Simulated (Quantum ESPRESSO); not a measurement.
# Kohn-Sham bands of HgO (Pnma)

```yaml
crystal:
  lattice:
    - [6.69606, 0.00000, 0.00000]
    - [0.00000, 5.56421, 0.00000]
    - [0.00000, 0.00000, 3.58509]
  atoms:
    - { symbol: Hg, position: [0.61502, 0.75000, 0.74616] }
    - { symbol: Hg, position: [0.38498, 0.25000, 0.25384] }
    - { symbol: Hg, position: [0.88498, 0.25000, 0.24616] }
    - { symbol: Hg, position: [0.11502, 0.75000, 0.75384] }
    - { symbol: O, position: [0.86315, 0.75000, 0.08246] }
    - { symbol: O, position: [0.13685, 0.25000, 0.91754] }
    - { symbol: O, position: [0.63685, 0.25000, 0.58246] }
    - { symbol: O, position: [0.36315, 0.75000, 0.41754] }
```

Structure: Materials Project mp-1224, symmetrised, not relaxed again. COD (Crystallography Open Database) has the formula in 2 space groups, this one among them (matched by group alone). Method: PBEsol plane waves in Quantum ESPRESSO 7.5 (PseudoDojo norm-conserving files, 68 Ry, no spin polarisation, no spin-orbit coupling), Bloch states on a 4×4×6 mesh through Γ, Wannier90 4.0.1. Density: 6×6×8 mesh, cold smearing 0.01 Ry. The cell is built of weakly bound layers, chains or molecules. Database cells relaxed without dispersion often hold them too far apart, which can enlarge gaps and weakens couplings between them; spacing and stacking were not compared with the measured crystal. Spin-orbit coupling is left out although heavy elements are present.

Q: List the Kohn-Sham levels between −8 and 4.1 eV relative to the valence-band maximum at the high-symmetry points, as a band run of pw.x on that density gives them (levels within 2 meV counted together).

A: 
```tsv
point	k (reciprocal lattice)	levels (eV)
Γ	0.000 0.000 0.000	-7.69, -7.62, -6.80, -6.71, -6.22, -6.17, -5.67, -5.66, -5.52, -5.51, -5.38, -5.37, -5.23, -5.14, -5.09, -5.00, -4.89, -4.87, -4.86, -4.58, -3.57, -3.30, -3.01, -2.92, -2.57, -2.16, -2.02, -1.86, -1.16, -1.02, -0.84, -0.77, 1.15, 2.61
X	0.500 0.000 0.000	-6.56 (×2), -6.48 (×2), -6.28 (×2), -6.07 (×2), -5.85 (×2), -5.77 (×2), -5.24 (×2), -5.14 (×2), -5.12 (×2), -4.90 (×2), -3.96 (×2), -2.76 (×2), -2.24 (×2), -1.34 (×2), -1.17 (×2), -0.77 (×2), 2.36 (×2)
S	0.500 0.500 0.000	-6.50 (×4), -6.30 (×4), -5.90 (×4), -5.20 (×4), -5.02 (×4), -3.62 (×4), -1.43 (×4), -0.46 (×4), 2.87 (×4)
Y	0.000 0.500 0.000	-7.69 (×2), -6.71 (×2), -6.41 (×2), -5.66 (×2), -5.49 (×2), -5.42 (×2), -5.18 (×2), -5.15 (×2), -4.99 (×2), -4.85 (×2), -3.09 (×2), -2.96 (×2), -2.71 (×2), -2.03 (×2), -0.30 (×2), -0.08 (×2), 1.69 (×2), 3.64 (×2)
Z	0.000 0.000 0.500	-7.50 (×2), -6.82 (×2), -6.32 (×2), -5.61 (×2), -5.13 (×2), -5.13 (×2), -4.95 (×2), -4.94 (×2), -4.86 (×2), -4.63 (×2), -3.81 (×2), -3.30 (×2), -2.54 (×2), -1.92 (×2), -1.47 (×2), -0.74 (×2), 3.73 (×2)
U	0.500 0.000 0.500	-6.64 (×2), -6.60 (×2), -6.16 (×2), -6.05 (×2), -5.95 (×2), -5.76 (×2), -5.21 (×2), -4.97 (×2), -4.96 (×2), -4.90 (×2), -3.52 (×2), -2.60 (×2), -1.73 (×2), -1.54 (×2), -1.42 (×2), -1.03 (×2), 3.02 (×2), 3.46 (×2)
R	0.500 0.500 0.500	-6.64 (×4), -6.10 (×4), -5.85 (×4), -5.27 (×4), -4.93 (×4), -3.28 (×4), -1.66 (×4), -0.62 (×4), 3.36 (×4)
T	0.000 0.500 0.500	-7.51 (×2), -6.82 (×2), -6.34 (×2), -5.57 (×2), -5.44 (×2), -5.18 (×2), -5.03 (×2), -4.90 (×2), -4.86 (×2), -4.58 (×2), -3.42 (×2), -3.36 (×2), -2.98 (×2), -2.54 (×2), -0.51 (×2), -0.13 (×2), 3.95 (×2)
```
